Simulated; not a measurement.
A run. Input:

Input:
```yaml
crystal:
  lattice:
    - [3.6205822316, 0.0, 0.0]
    - [-1.8102911158, 3.1355161891, 0.0]
    - [0.0, 0.0, 7.2180757854]
  atoms:
    - { symbol: Ca, position: [0.3333333333, 0.6666666667, 0.25] }
    - { symbol: Ca, position: [0.6666666667, 0.3333333333, 0.75] }
    - { symbol: F, position: [0.3333333333, 0.6666666667, 0.5925163751] }
    - { symbol: F, position: [0.6666666667, 0.3333333333, 0.0925163751] }
    - { symbol: F, position: [0.6666666667, 0.3333333333, 0.4074836249] }
    - { symbol: F, position: [0.3333333333, 0.6666666667, 0.9074836249] }
kpoints:
  mp_grid: { grid: [9, 9, 4] }
basis: { xc_grid: 2 }
hamiltonian:
  xc: pbesol
  pseudopotentials: { paw: { folder: ./paw }, kind: paw }
scf:
  occupations: { method: gaussian, width: 0.01 }
relax:
  f_tol: 0.002
  max_steps: 60
  cell: { stress_tol: 0.015 }
output: { eigenvalues: true }
```

Output (shortened):

```
Pseudopotential: Ca, paw, valence charge 10
Pseudopotential: F, paw, valence charge 7
Functional definition: PBEsol
Crystal: 6 atoms, lattice volume = 81.942 Å³
Basis set: ecut = 420 eV, 1561 PW (Γ), exchange–correlation on 50×50×100 points (8 copies of the dense FFT grid, shifted against one another)
Bands: 30, of which v1, the nominal top of the filled ones, is band 24 counted from 1 (23 counted from 0)
Symmetry: 24 space group operations
Space group: P63/mmc (ITA 194), of the structure as read, at distance tolerance 4.3e-5 Å
k-points: 36 of 324
SCF iter   1: F=—  HF=-6807.002724 eV  |F-HF|=—  |Δ(HF+E_count)|=         —  Δρ=1.96e-1  dr2=3.16e1  ethr=3.10e-3  ⟨swp⟩=8.2  Hψ=5812  notcnv=0
preconditioner: auto → Resta (q_TF=auto, 2.496 Å⁻¹)
SCF iter   2: F=—  HF=-6799.911109 eV  |F-HF|=—  |Δ(HF+E_count)|=    7.09e0  Δρ=3.09e-2  dr2=1.21e0  ethr=3.10e-3  ⟨swp⟩=3.9  Hψ=2635  notcnv=0  defer=61
SCF iter   3: F=—  HF=-6799.642870 eV  |F-HF|=—  |Δ(HF+E_count)|=   2.68e-1  Δρ=1.65e-2  dr2=3.71e-1  ethr=2.53e-3  ⟨swp⟩=4.0  Hψ=2081  notcnv=0  defer=61
SCF iter   4: F=—  HF=-6799.566780 eV  |F-HF|=—  |Δ(HF+E_count)|=   7.61e-2  Δρ=3.54e-3  dr2=1.40e-2  ethr=7.73e-4  ⟨swp⟩=4.0  Hψ=2251  notcnv=0  defer=61
SCF iter   5: F=—  HF=-6799.577302 eV  |F-HF|=—  |Δ(HF+E_count)|=   1.05e-2  Δρ=9.83e-4  dr2=1.31e-3  ethr=2.93e-5  ⟨swp⟩=3.3  Hψ=1858  notcnv=0  defer=61
SCF iter   6: F=—  HF=-6799.579344 eV  |F-HF|=—  |Δ(HF+E_count)|=   2.04e-3  Δρ=2.96e-4  dr2=8.65e-5  ethr=2.73e-6  ⟨swp⟩=3.5  Hψ=1852  notcnv=0  defer=61
SCF iter   7: F=—  HF=-6799.579265 eV  |F-HF|=—  |Δ(HF+E_count)|=   7.89e-5  Δρ=4.59e-5  dr2=2.15e-6  ethr=1.80e-7  ⟨swp⟩=2.4  Hψ=2019  notcnv=0  defer=61
SCF iter   8: F=-6799.579267 eV  HF=-6799.579267 eV  |F-HF|=2.08e-8  |Δ(HF+E_count)|=   1.47e-6  Δρ=1.13e-5  dr2=8.58e-8  ethr=2.08e-10  ⟨swp⟩=10.4  Hψ=6664  notcnv=0
SCF 1 converged in 8 iterations: F = -6799.579267 eV  dr2 = 8.58e-8
relax step   1: F+E_penalty+E_count = -6799.57926675 eV  Δ(F+E_penalty+E_count) = +0.000e0 eV  max|allowed force component| = 1.166e-4 eV/Å  Δτ_max = 0.0000 Å  P = +0.002 GPa  Ω = 81.942 Å³  (8 SCF iters, dr2 threshold 1.00e-7 eV, accepted)
Crystal: 6 atoms, lattice volume = 81.942 Å³
iter 1 solved again at ethr=6.43e-7 eV; its pass at ethr=3.10e-3 eV (dr2=3.09e-4 eV) is discarded
SCF iter   1: F=—  HF=-6799.579465 eV  |F-HF|=—  |Δ(HF+E_count)|=         —  Δρ=1.59e-5  dr2=1.28e-7  ethr=6.43e-7  ⟨swp⟩=3.1  Hψ=8209  notcnv=0
preconditioner: auto → Resta (q_TF=auto, 2.496 Å⁻¹)
SCF iter   2: F=—  HF=-6799.579267 eV  |F-HF|=—  |Δ(HF+E_count)|=   1.98e-4  Δρ=6.24e-6  dr2=2.27e-8  ethr=2.67e-10  ⟨swp⟩=3.0  Hψ=2294  notcnv=0
SCF iter   3: F=—  HF=-6799.579267 eV  |F-HF|=—  |Δ(HF+E_count)|=   8.29e-9  Δρ=3.09e-6  dr2=9.15e-9  ethr=4.72e-11  ⟨swp⟩=2.4  Hψ=1746  notcnv=0
SCF iter   4: F=—  HF=-6799.579267 eV  |F-HF|=—  |Δ(HF+E_count)|=   1.07e-8  Δρ=1.37e-6  dr2=4.98e-10  ethr=1.91e-11  ⟨swp⟩=2.2  Hψ=1746  notcnv=0
SCF iter   5: F=—  HF=-6799.579267 eV  |F-HF|=—  |Δ(HF+E_count)|=   1.13e-9  Δρ=8.39e-7  dr2=1.70e-10  ethr=1.04e-12  ⟨swp⟩=2.1  Hψ=1561  notcnv=0
SCF iter   6: F=—  HF=-6799.579267 eV  |F-HF|=—  |Δ(HF+E_count)|=  6.39e-10  Δρ=1.14e-7  dr2=5.89e-12  ethr=1.00e-12  ⟨swp⟩=2.0  Hψ=1589  notcnv=0
SCF iter   7: F=-6799.579267 eV  HF=-6799.579267 eV  |F-HF|=1.82e-12  |Δ(HF+E_count)|=  1.09e-11  Δρ=4.37e-8  dr2=6.57e-13  ethr=1.00e-12  ⟨swp⟩=5.0  Hψ=4192  notcnv=0
SCF 2 converged in 7 iterations: F = -6799.579267 eV  dr2 = 6.57e-13
relax step   2: F+E_penalty+E_count = -6799.57926679 eV  Δ(F+E_penalty+E_count) = -4.023e-8 eV  max|allowed force component| = 8.827e-5 eV/Å  Δτ_max = 0.0000 Å  P = +0.002 GPa  Ω = 81.942 Å³  stress off target by 5.40e-3 GPa  SCF on the basis re-selected at …
basis re-selected at this cell: Δ(F+E_penalty+E_count) = -4.023e-8 eV, ΔP = +0.000 GPa vs the last step
the relaxation is at rest under the 24 symmetry operations that the run kept from its start: a minimum is not shown …
SCF converged after 7 iterations
Free energy (F): -6799.579267 eV
Harris-Foulkes:  -6799.579267 eV  (|F-HF|=1.82e-12)
Internal energy: -6799.579267 eV  (E = F + TS)
E sigma→0 (E₀):  -6799.579267 eV
Fermi energy:    6.803411 eV
--- Per-component energies (eV) ---
  E_band       = -364.943563
  E_kinetic    = 1300.895107
  E_local      = -3654.722243  (includes V_loc(G=0)·N_el)
  E_nonlocal   = 531.573467
  E_hartree    = 1301.998053
  E_xc         = -559.924135
  E_vxc        = -711.973818  (∫ρ·V_xc dr)
  E_paw        = -2479.192400  (= ΣΔE_a)
  E_vpaw       = -434.714949  (= ΣTr[D̂ρ^β])
  E_aug_tail   = 0.002777  (compensation charges beyond the density's cutoff)
  E_ewald      = -3240.617253
  E_core_change = 0.407360  (= ΣΔE_core)
  E_smearing   =  0.000000  (= −TS)
  E_closure    =  0.000000  (closes the sum)
  Σ components = -6799.579267   (vs F -6799.579267, Δ=0.00e0)
  [band-id]    e_kinetic+e_local+e_nonlocal+2·e_hartree+e_vxc+e_vpaw+e_augmentation_tail = -364.943554   (vs E_band -364.943563, Δ=9.82e-6)
--- Forces (eV/Å), atoms counted from 1 ---
  atom   1  Ca     0.00000000     0.00000000     0.00000000
  atom   2  Ca     0.00000000     0.00000000     0.00000000
  atom   3  F      0.00000000     0.00000000     0.00008827
  atom   4  F      0.00000000     0.00000000     0.00008827
  atom   5  F      0.00000000     0.00000000    -0.00008827
  atom   6  F      0.00000000     0.00000000    -0.00008827
  max |Σ_I F_I| component: 1.85e-17 eV/Å
--- Stress (GPa, compression-positive) ---
        0.000652       0.000000       0.000000
        0.000000       0.000652       0.000000
        0.000000       0.000000       0.005396
  P = ⅓ Tr σ = 0.0022 GPa (0.022 kbar)
--- Band table (eV; the first three rows and the last of 36) ---
  k-point 0: bands = ["-32.9006", "-32.8855", "-16.5495", "-16.4252", "-15.6643", "-15.1974", "-13.9413", "-13.9413", "-13.9257", "-13.9257", "-13.6981", "-13.1010", "0.7692", "1.7156", "1.8846", "1.8846", "2.2505", "2.2505", "2.6626", "2.6626", "3.3142", …
  k-point 1: bands = ["-32.8984", "-32.8877", "-16.5411", "-16.4530", "-15.5922", "-15.2632", "-13.9390", "-13.9390", "-13.9280", "-13.9280", "-13.6069", "-13.1856", "0.9389", "1.6436", "1.9118", "1.9118", "2.1399", "2.1399", "2.8245", "2.8245", "3.3062", …
  k-point 2: bands = ["-32.8931", "-32.8931", "-16.5064", "-16.5064", "-15.4247", "-15.4247", "-13.9335", "-13.9335", "-13.9335", "-13.9335", "-13.3929", "-13.3929", "1.3327", "1.3327", "1.9974", "1.9974", "1.9974", "1.9974", "3.0929", "3.0929", "3.0929", …
  k-point 35: bands = ["-32.8508", "-32.8508", "-16.5987", "-16.5987", "-15.5004", "-15.5004", "-14.1258", "-14.1258", "-13.9109", "-13.9109", "-13.3466", "-13.3466", "1.3338", "1.3338", "1.3938", "1.3938", "1.8064", "1.8064", "3.2470", "3.2470", "3.2828", …
--- Relaxed structure (1 steps of the walk, 1 accepted, 1 SCFs on fresh bases) ---
  F+E_penalty+E_count = -6799.57926679 eV   max|allowed force component| = 8.827e-5 eV/Å   (the final SCF, on the basis selected at the relaxed cell)
  cell:  # Å, volume = 81.9424 Å³
    - [3.6205822316253147, 0.0, 0.0]
    - [-1.8102911158126573, 3.1355161890780767, 0.0]
    - [0.0, 0.0, 7.2180757854]
  atoms:
    - { symbol: Ca, position: [0.33333333333333337, 0.6666666666666667, 0.25000000000000006] }
    - { symbol: Ca, position: [0.6666666666666667, 0.33333333333333337, 0.7500000000000001] }
    - { symbol: F, position: [0.33333333333333337, 0.6666666666666667, 0.5925163751000001] }
    - { symbol: F, position: [0.6666666666666667, 0.33333333333333337, 0.0925163751] }
    - { symbol: F, position: [0.6666666666666667, 0.33333333333333337, 0.4074836249] }
    - { symbol: F, position: [0.33333333333333337, 0.6666666666666667, 0.9074836249000001] }
```

Cost: about 8 core-seconds (a rough figure) on shared cores.

Space group P6_3/mmc. The start of the workflow was typed in or built on a structure type; neither database checked (COD, Materials Project) lists it. It is not the phase usual at ambient conditions (space group No. 225). The cell was relaxed with PBEsol under the symmetry of its start; whether a distortion lowers the energy is not shown.

Potentials: the earlier of the program's two PAW sets. The files were generated under PBE; for other functionals the program regenerates the frozen cores, and for LDA and PBEsol the local potential too.

The program is a plane-wave DFT code.
